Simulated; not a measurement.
MoS2: do the settings matter for the field gradients?

Cell: an entry of the Crystallography Open Database (COD), atoms as given.

Space group P6_3/mmc (No. 194); a = 3.1690, c = 12.3240 Å, γ = 120.00°.

| site | Wyckoff | site symmetry | x | y | z |
| --- | --- | --- | --- | --- | --- |
| Mo | 2c | -6m2 | 0.3333 | 0.6667 | 0.2500 |
| S | 4f | 3m. | 0.3333 | 0.6667 | 0.6230 |

One atom of each set is listed.

Reference run. Level of theory: DFT, PBE, plane waves and PAW, scalar-relativistic, collinear spin, 420 eV cutoff, Γ-centred 11×11×3 k-points, Fermi–Dirac smearing 0.02 eV. Start moments as typed (μB): 2 on each Mo, none on the rest.

**Question.** The input is changed as follows: `hamiltonian.xc`: pbe → lda; `scf.mixing.algorithm`: not typed → anderson; `scf.mixing.beta`: not typed → 0.3; `accuracy`: not typed → medium. What happens to V_zz (10²¹ V/m²) and η?

**Answer.** 

| site | V_zz reference | η reference | V_zz changed | η changed |
| --- | --- | --- | --- | --- |
| Mo | -7.53 | 0.00 | -7.64 | 0.00 |
| S | -5.24 | 0.00 | -5.26 | 0.00 |

The largest change of V_zz is on Mo, from -7.53 to -7.64. In per cent, |V_zz| changes by +1 on Mo, 0 on S (all sites that start above 0.5). At these positions the changed run has forces up to 0.5 eV/Å, so its atoms aren't at their own equilibrium. Its pressure is -6 GPa, against 2 GPa in the reference run. SCF iterations: 10 and 13. New warnings: stability check not made.

On the reference run: Without spin–orbit coupling (the program notes it for Mo) the gradients can shift by some per cent, and by up to a factor of two, as the program warns. The start moments die out, and the run ends without spin.

Run times: of two timed runs behind this (inputs of 6 atoms), the shorter took 3 s of wall time and the longer 3.6 s, on 4 threads of AMD EPYC 9R45 (Zen 5). Launch command: `dft run input.yaml --threads 4 --pin off --max-ram 10240MiB --backend cpu --events-out ev --progress --plain --runs-dir out`. The hosts were shared, and the program was a development build.
